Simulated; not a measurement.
Input file for the program:

Input:
```yaml
crystal:
  lattice:
    - [0.0, 2.7199413648, 2.7199413648]
    - [2.7199413648, 0.0, 2.7199413648]
    - [2.7199413648, 2.7199413648, 0.0]
  atoms:
    - { symbol: Si, position: [0.5, 0.5, 0.5] }
    - { symbol: Si, position: [0.75, 0.75, 0.75] }
kpoints:
  mp_grid: { grid: [7, 7, 7] }
hamiltonian:
  xc: hse06
  pseudopotentials: { kind: paw }
scf:
  occupations: { method: fixed }
checkpoint: { read: static.run }
output: { bader: true, populations: true }
```

Output (shortened):

```
WARN checkpoint.read: basis.xc_grid differs: saved 2, current 1 (points along each axis for each point of the dense box …
WARN checkpoint.read: where the exact-exchange loop starts from the saved orbitals it accepts no state on its first cycle, because this run solves another …
Pseudopotential: Si, paw, valence charge 4
Functional definition: HSE06
davidson cushion auto → on  (no smearing: the cushion is to keep the highest requested band from converging to the state above it …
Crystal: 2 atoms, lattice volume = 40.245 Å³
Basis set: ecut = 420 eV, 749 PW (Γ)
Bands: 8, of which v1, the nominal top of the filled ones, is band 4 counted from 1 (3 counted from 0)
Symmetry: 48 space group operations
Space group: Fd-3m (ITA 227), of the structure as read, at distance tolerance 3.4e-5 Å
k-points: 20 of 343
Exchange kernel: α = 0.2500, screened, ω = 0.2079 Å⁻¹, Wigner–Seitz truncation, v(0) = 1046.8862 eV·Å³, q-mesh 7×7×7, nearest image of the exchange supercell L …
Frozen-core exchange: fock
iter 1 solved again at ethr=1.49e-9 eV; its pass at ethr=1.00e-1 eV (dr2=1.20e-7 eV) is discarded
SCF iter   1: F=—  HF=-1272.580096 eV  |F-HF|=—  |Δ(HF+E_count)|=         —  Δρ=2.09e-5  dr2=2.44e-7  ethr=1.49e-9  ⟨swp⟩=3.5  Hψ=807  notcnv=0
preconditioner: auto → none
SCF iter   2: F=-1272.580096 eV  HF=-1272.580096 eV  |F-HF|=1.27e-8  |Δ(HF+E_count)|=   8.33e-8  Δρ=7.60e-6  dr2=4.68e-8  ethr=1.49e-9  ⟨swp⟩=2.0  Hψ=401  notcnv=0  defer=1
SCF 1 converged in 2 iterations: F = -1272.580096 eV  dr2 = 4.68e-8
hybrid outer 1: dexx = +6.408e-8 eV, tail = 1.11e-6 eV
Crystal: 2 atoms, lattice volume = 40.245 Å³
Exchange kernel: α = 0.2500, screened, ω = 0.2079 Å⁻¹, Wigner–Seitz truncation, v(0) = 1046.8862 eV·Å³, q-mesh 7×7×7, nearest image of the exchange supercell L …
Frozen-core exchange: fock
SCF iter   1: F=—  HF=-1272.580101 eV  |F-HF|=—  |Δ(HF+E_count)|=         —  Δρ=1.04e-5  dr2=7.70e-8  ethr=6.93e-8  ⟨swp⟩=2.0  Hψ=400  notcnv=0
preconditioner: auto → none
SCF iter   2: F=-1272.580101 eV  HF=-1272.580101 eV  |F-HF|=3.99e-9  |Δ(HF+E_count)|=   2.37e-8  Δρ=3.76e-6  dr2=1.85e-8  ethr=7.97e-10  ⟨swp⟩=2.0  Hψ=402  notcnv=0
SCF 2 converged in 2 iterations: F = -1272.580101 eV  dr2 = 1.85e-8
hybrid outer 2: dexx = +5.630e-8 eV, tail = 5.63e-8 eV, Δε = 8.95e-4 eV (about 3.63e-4 eV left of the loop's levels)
hybrid SCF converged: 2 outer / 4 inner (+0 warm-up), last move |dexx| = 5.63e-8 eV, tail = 5.63e-8 eV
Stability not checked (fock_operator)
Free energy (F): -1272.580101 eV
Frozen-core exchange: fock
Harris-Foulkes:  -1272.580101 eV  (|F-HF|=3.99e-9)
Internal energy: -1272.580101 eV  (E = F + TS)
E sigma→0 (E₀):  -1272.580101 eV
Fermi energy:    5.840937 eV
--- Per-component energies (eV) ---
  E_band       = 2.185637
  E_kinetic    = 80.814598
  E_local      = -54.068583  (includes V_loc(G=0)·N_el)
  E_nonlocal   = 50.607811
  E_hartree    = 15.001894
  E_xc         = -89.970810
  E_vxc        = -76.356019  (∫ρ·V_xc dr)
  E_exx        = -11.160942  (= α·E_x^exact, valence–valence)
  E_paw        = -1035.539807  (= ΣΔE_a)
  E_vpaw       = -6.494284  (= ΣTr[D̂ρ^β])
  E_aug_tail   = 0.000012  (compensation charges beyond the density's cutoff)
  E_ewald      = -228.146042
  E_core_change = -0.118233  (= ΣΔE_core)
  E_smearing   =  0.000000  (= −TS)
  E_closure    = 0.000000  (closes the sum)
  Σ components = -1272.580101   (vs F -1272.580101, Δ=-2.27e-13)
  [band-id]    e_kinetic+e_local+e_nonlocal+2·e_hartree+e_vxc+2·e_exx+e_vpaw+e_augmentation_tail = 2.185440   (vs E_band 2.185637, Δ=-1.97e-4)
--- Band table (eV; the first three rows and the last of 20) ---
  k-point 0: bands = ["-7.4106", "5.8409", "5.8409", "5.8409", "9.1513", "9.1513"]
  k-point 1: bands = ["-7.1169", "3.7817", "5.4688", "5.4688", "9.0181", "9.7014"]
  k-point 2: bands = ["-6.2691", "0.8578", "4.9021", "4.9021", "8.4436", "10.1830"]
  k-point 19: bands = ["-3.2618", "-2.0607", "1.2314", "2.4904", "9.2757", "11.4918"]
  guard bands above this table: 2 of the run's 8 bands. The solve was not asked for them (output.publish_guard_bands: true or output.eigenvalues …
--- Löwdin populations: 2 sites ---
  site symbol       q [e]
     0     Si      3.9616
     1     Si      3.9616
  spilling = 0.009603 (of n_electrons = 8.000000)
--- Bader charges: 2 sites ---
  site symbol  charge [e]  shift [e]
     0     Si     -0.0001     0.0000
     1     Si      0.0001     0.0000
  shift: an alarm, by how much a part of what the PAW files miss would move the charge. Where it is large, compare
  with a run on PAW files of another source; a small one proves nothing
  estimated error of the sums over rays = 9.6e-5 e
```

Cost: very roughly 40 core-seconds on shared cores.

The HSE06 relaxation kept the symmetry of its start.

Potentials: the later of the program's two PAW sets.

The program is a plane-wave DFT code.
